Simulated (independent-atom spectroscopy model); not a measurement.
## X-ray reflectivity of Sc / ZnSe / InP

Model calculation of the specular X-ray reflectivity by Parratt recursion with Névot-Croce roughness and Henke factors; no beam divergence or background; θ is the grazing angle of incidence, not 2θ. Photon energy 10000 eV; layers from the top.

```tsv
layer	density (g/cm³)	thickness (nm)	roughness of its top (nm)
Sc	2.75	15.8	0.4
ZnSe	4.58	47.3	0.66
InP	4.81	substrate	0.76
```

(θ (°), log₁₀ R): (0.060, -0.01), (0.070, -0.02), (0.080, -0.02), (0.090, -0.02), (0.100, -0.03), (0.110, -0.03), (0.120, -0.04), (0.130, -0.04), (0.140, -0.05), (0.150, -0.06), (0.160, -0.06), (0.170, -0.08), (0.180, -0.10), (0.190, -0.13), (0.200, -0.19), (0.210, -0.32), (0.220, -0.71), (0.230, -1.91), (0.240, -1.43), (0.250, -1.26), (0.260, -1.30), (0.270, -1.16), (0.280, -1.21), (0.290, -1.37), (0.300, -1.45), (0.310, -1.46), (0.320, -1.58), (0.330, -1.82), (0.340, -2.04), (0.350, -2.13), (0.360, -2.26), (0.370, -2.60), (0.380, -3.08), (0.390, -2.95), (0.400, -2.77), (0.410, -2.80), (0.420, -2.83), (0.430, -2.64), (0.440, -2.47), (0.450, -2.41), (0.460, -2.46), (0.470, -2.53), (0.480, -2.53), (0.490, -2.49), (0.500, -2.50), (0.510, -2.60), (0.520, -2.76), (0.530, -2.89), (0.540, -2.94), (0.550, -2.98), (0.560, -3.13), (0.570, -3.42), (0.580, -3.70), (0.590, -3.66), (0.600, -3.55), (0.610, -3.58), (0.620, -3.66), (0.630, -3.57), (0.640, -3.37), (0.650, -3.25)

The reflectivity stays below one half from 0.21° on. Away from its ends the grid shows 7 minima deeper than 0.02 in log₁₀ R, and log₁₀ R is -3.2 at 0.65°.
